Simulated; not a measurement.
The relaxed structure here is a generated cell of Ti: the first start was made by a random draw of sites in a space group, and the end was not matched to a known phase here, so it may be hypothetical. Known forms of Ti include space group No. 194.

One stationary structure of Ti. Space group P6/mmm (No. 191), AFLOW prototype A_hP1_191_a (A_f, as in Sn). Computed with PBEsol (plane waves to 420 eV, PAW, scalar-relativistic).

```xyz
1
Lattice="2.6898 0.0000 0.0000 -1.3449 2.3294 0.0000 0.0000 0.0000 2.6978" Properties=species:S:1:pos:R:3 pbc="T T T"
Ti     0.0000     0.0000     0.0000
```

For Ti, the volume per atom is 16.90 Å³. The band gap is zero (metallic), the density of states at the Fermi level is about 0.84 states/eV/atom (0.05 eV Fermi–Dirac broadening, 20×20×17 k-mesh) and the shortest distances is Ti–Ti 2.69 Å. The k-mesh comes out as 20×20×17.

Band energies at high-symmetry points (eV from the Fermi level; labels of this space group; no spin-orbit coupling), from −5 eV up to 2.2 eV:

| point | energies |
|---|---|
| Γ | -1.35 1.19 1.19 |
| M | -2.50 -0.35 1.13 1.78 |
| K | -0.50 -0.50 -0.16 |
| A | -2.31 -0.59 1.59 1.59 |
| L | -2.56 -1.27 1.83 |
| H | -1.09 -1.09 1.14 1.14 |

No spin polarisation in the result.

The run could not lose the symmetry of its start: the end is stationary, and may be a saddle point rather than a minimum.
